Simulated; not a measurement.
From formation energies to a reaction energy: Nb3B5

Method: DFT PBE, scalar-relativistic, plane waves, PAW. All cells share a 420 eV cutoff and Γ-centred k meshes spaced about 0.3 Å⁻¹ or finer (0.25 for metals, 2π included). No spin polarisation.

Energies over the elements count from the elements' standard structures at the same level, with no fitted energy shifts.

These are static total energies at zero pressure.

A trial structure of Nb3B5 (reached from: a cell proposed by chemical analogy; relaxed: space group P-62m (No. 189), a = 5.408 Å, c = 3.215 Å) has a formation energy of -0.711 eV/atom. It holds B–B nets (shortest 1.77 Å). At its composition the lowest mixture among the elements and 6 reference phases computed alike (others may be missing) consists of these:

```json
{"phase": "NbB2 (P6/mmm)", "source": "Materials Project", "ΔE_f (eV/atom)": "-0.731"}
{"phase": "Nb2B3 (Cmcm)", "source": "Materials Project", "ΔE_f (eV/atom)": "-0.783"}
```

Task: Write the balanced decomposition and find its energy per atom, per formula unit and per mole of formula units.

Result: Balancing Nb and B gives Nb3B5 → NbB2 + Nb2B3. The left side holds 8 atoms, and the products take 3/8 (NbB2) and 5/8 (Nb2B3) of them. The mixture therefore lies at 3/8 × (-0.731) + 5/8 × (-0.783) = -0.764 eV/atom. The reaction energy is -0.764 − (-0.711) = -0.053 eV/atom. Times 8 atoms that is -0.424 eV per Nb3B5, and times 96.485 it is -41 kJ per mole of Nb3B5. Decomposition is downhill, so the trial structure is unstable against this mixture.
